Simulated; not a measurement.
GeS2 in space group I-42d (No. 122; Ge on 4a, S on 8d) at seven volumes, plane-wave PAW PBE, shape and atoms relaxed at each. One row is withheld.

| V (Å³/atom) | P (GPa) | gap on the k-mesh (eV) |
|---|---|---|
| 23.242 | 1.98 | 2.34 |
| 24.008 | 1.22 | 2.43 |
| 24.774 | 0.57 | 2.49 |
| 25.540 | 0.00 | 2.53 |
| 26.307 | -0.49 | 2.51 |
| 27.073 | ? | ? |
| 27.839 | -1.28 | 2.46 |

### Question
Fit the shown pressures and predict the withheld one.

### Answer
P = (3/2)B₀(x^(7/2) − x^(5/2))[1 + (3/4)(B′ − 4)(x − 1)] with x = (V₀/V)^(2/3). Least squares on the six rows gives V₀ = 25.542 Å³/atom, B₀ = 17.5 GPa, B′ = 3.82. At V = 27.073, x = 0.9619 and P = -0.91 GPa. The run itself gave -0.91 GPa.

### Question
Do the same for the gap.

### Answer
A parabola in y = ln(V/V₀) gives E_g = 2.52 + (0.5)y + (-14)y² eV; at y = 0.0582 that is 2.50 eV. The run gave 2.49 eV.

The first step of the workflow began from a Materials Project structure, measured or hypothetical; the Crystallography Open Database files this formula in space group No. 122, but the cells were not matched. Whether it is the stable phase at ambient conditions was not checked. Symmetry was held in the PBE relaxation; its stability against distortions is not shown here. Spin–orbit coupling is left out wherever it is not named.

Potentials: the later of the program's two PAW sets.
